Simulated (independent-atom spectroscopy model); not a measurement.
**La₃AlN: microprobe k-ratios**

Material: La₃AlN, density 5.738 g/cm³ (from a DFT-relaxed cell). Simulated microprobe data: single-scattering Monte Carlo (8000 tracks, Dirac elastic cross sections, Joy-Luo stopping), k-ratios against notional pure-element standards, absorption on the way out, no fluorescence or Coster-Kronig feeding. H to Be give no line. Absorption of lines under 1 keV comes from tables that are poor there, so their k-ratios are uncertain by tens of per cent; lines near an edge of the matrix are ill-defined too.

Beam 25 keV at normal incidence, take-off angle 52.5°.

| line | mass share (%) | k-ratio | k / mass fraction | escaping fraction | mean depth (nm) |
| --- | --- | --- | --- | --- | --- |
| La Lα | 91.0 | 0.889 | 0.98 | 0.87 | 650 |
| Al Kα | 5.9 | 0.0192 | 0.33 | 0.22 | 740 |
| N Kα | 3.1 | 0.0154 | 0.50 | 0.13 | 780 |

Run: 3.0 s of CPU time on 1 thread of Intel(R) Xeon(R) Processor @ 2.60GHz (shared host), peak memory 0.87 GiB. The time includes the standards where they had not yet been cached.
